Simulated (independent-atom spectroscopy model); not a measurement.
## X-ray reflectivity of Al₂O₃ / ZrN / AlAs / BaTiO₃ / GaN

Model calculation of the specular X-ray reflectivity by Parratt recursion with Névot-Croce roughness and Henke factors; no beam divergence or background; θ is the grazing angle of incidence, not 2θ. Photon energy 8047.8 eV; layers from the top.

```tsv
layer	density (g/cm³)	thickness (nm)	roughness of its top (nm)
Al₂O₃	3.66	4.67	0.58
ZrN	6.65	9.86	0.6
AlAs	3.5	6.69	0.19
BaTiO₃	5.97	19	0.85
GaN	6.15	substrate	0.18
```

| θ (°) | log₁₀ R |
| --- | --- |
| 0.07 | 0.00 |
| 0.09 | 0.00 |
| 0.11 | -0.01 |
| 0.13 | -0.01 |
| 0.15 | -0.01 |
| 0.17 | -0.01 |
| 0.19 | -0.01 |
| 0.21 | -0.02 |
| 0.23 | -0.02 |
| 0.25 | -0.03 |
| 0.27 | -0.04 |
| 0.29 | -0.06 |
| 0.31 | -0.13 |
| 0.33 | -0.39 |
| 0.35 | -0.35 |
| 0.37 | -0.37 |
| 0.39 | -0.49 |
| 0.41 | -0.74 |
| 0.43 | -1.10 |
| 0.45 | -1.54 |
| 0.47 | -1.95 |
| 0.49 | -2.04 |
| 0.51 | -1.93 |
| 0.53 | -1.91 |
| 0.55 | -2.04 |
| 0.57 | -2.30 |
| 0.59 | -2.64 |
| 0.61 | -3.03 |
| 0.63 | -3.60 |
| 0.65 | -3.87 |
| 0.67 | -3.25 |
| 0.69 | -2.97 |
| 0.71 | -2.91 |
| 0.73 | -2.95 |
| 0.75 | -2.91 |
| 0.77 | -2.74 |
| 0.79 | -2.58 |
| 0.81 | -2.52 |
| 0.83 | -2.54 |
| 0.85 | -2.59 |

The reflectivity stays below one half from 0.33° on. Away from its ends the grid shows 4 minima deeper than 0.02 in log₁₀ R, and log₁₀ R is -2.6 at 0.85°.
